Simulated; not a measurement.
Given:

RuSe2:
Space group Pa-3 (No. 205); a = b = c = 5.9978 Å, α = β = γ = 90.00°

```tsv
atom	site	symmetry	x	y	z
Ru	4a	.-3.	0.0000	0.0000	0.0000
Se	8c	.3.	0.3791	0.3791	0.3791
```

This is the PBE-relaxed structure.

Q: All from PBE (plane waves, PAW), unless another level is named. Give the formation energy from the elements (no fitted shifts).

A: -0.42 eV/atom.

Q: Next, the smallest direct gap on the standard path?

A: 0.61 eV.

Q: Next, the band gap?

A: 0.26 eV (indirect).

Q: Predict the valence-band maximum.

A: on the Γ–X line, 82 % of the way from Γ.

Q: Predict the conduction-band minimum.

A: at Γ.

The first step of the workflow began from a Materials Project structure, measured or hypothetical; the Crystallography Open Database files this formula in space group No. 205, but the cells were not matched. Its standing as an ambient phase is unchecked. The PBE relaxation kept the symmetry of its start; whether a distortion lowers the energy is not shown. The run is not spin-polarised. The references are the lowest solids computed at this level, not always the standard phases. Scalar-relativistic: spin–orbit coupling is off unless named, which matters more the heavier the elements.

Potentials: the later of the program's two PAW sets.
